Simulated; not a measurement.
YGe₂N₄:
```yaml
crystal:
  lattice:
    - [3.19416, 0.00000, 0.00000]
    - [-1.59708, 2.76623, 0.00000]
    - [0.00000, 0.00000, 41.00000]
  atoms:
    - { symbol: N, position: [0.33333, 0.66667, 0.40895] }
    - { symbol: Ge, position: [0.66667, 0.33333, 0.42222] }
    - { symbol: N, position: [0.66667, 0.33333, 0.46713] }
    - { symbol: Y, position: [0.00000, 0.00000, 0.50000] }
    - { symbol: N, position: [0.33333, 0.66667, 0.53287] }
    - { symbol: Ge, position: [0.33333, 0.66667, 0.57778] }
    - { symbol: N, position: [0.66667, 0.33333, 0.59105] }
```
The run is spin-polarised, in the one order tried: ferromagnetic.
The layer is periodic in x and y and isolated along z.

Relaxed with r²SCAN+D4.

Task: All from r²SCAN+D4 (plane waves, PAW), unless another level is named. Give the net moment.

Result: 0.14 μB per atom.

Task: And the Bader charges?

Result: N -1.54 to -1.50, Ge +2.05, Y +1.97 e.

Space group P-3m1 (MA2Z4 (octahedral core, outer Z over the far inner Z)-type). The layer was typed in or built on a layer type; whether it exists free-standing was not checked. Symmetry was held in the r²SCAN+D4 relaxation; whether a distortion lowers the energy is not shown. Spin order of the final state: ferromagnetic, the only order run, not a proven ground state. The moment sits mainly on the two inner N atoms, not on Y; an antiferromagnetic order between them was not tried. Other orbital occupations within this spin state were not tried. No Hubbard U is applied.

Potentials: the later of the program's two PAW sets.
